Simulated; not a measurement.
CsCaH$_{3}$ (cubic perovskite, Pm-3m) at seven volumes, DFT-PBEsol with PAW potentials, scaled uniformly. One row is withheld.

```
V (Å³/atom)  P (GPa)  gap on the k-mesh (eV)
-----------  -------  ----------------------
17.037          2.83                    2.72
17.599             ?                       ?
18.160          0.81                    2.84
18.722          0.00                    2.88
19.284         -0.71                    2.92
19.845         -1.32                    2.96
20.407         -1.85                    2.99
```

Q: Fit the shown pressures and predict the withheld one.

A: P = (3/2)B₀(x^(7/2) − x^(5/2))[1 + (3/4)(B′ − 4)(x − 1)] with x = (V₀/V)^(2/3). Least squares on the six rows gives V₀ = 18.720 Å³/atom, B₀ = 25.2 GPa, B′ = 3.73. At V = 17.599, x = 1.0420 and P = 1.75 GPa. The run itself gave 1.75 GPa.

Q: Do the same for the gap.

A: A parabola in y = ln(V/V₀) gives E_g = 2.88 + (1.5)y + (-3)y² eV; at y = -0.0618 that is 2.78 eV. The run gave 2.78 eV.

The workflow started from a Materials Project entry (that database holds measured and hypothetical structures alike); the Crystallography Open Database copy checked does not list it. Whether it is the stable phase at ambient conditions was not checked. Symmetry was held in the PBEsol relaxation; whether a distortion lowers the energy is not shown. Scalar-relativistic: spin–orbit coupling is off unless named, which matters more the heavier the elements.

Potentials: the later of the program's two PAW sets.
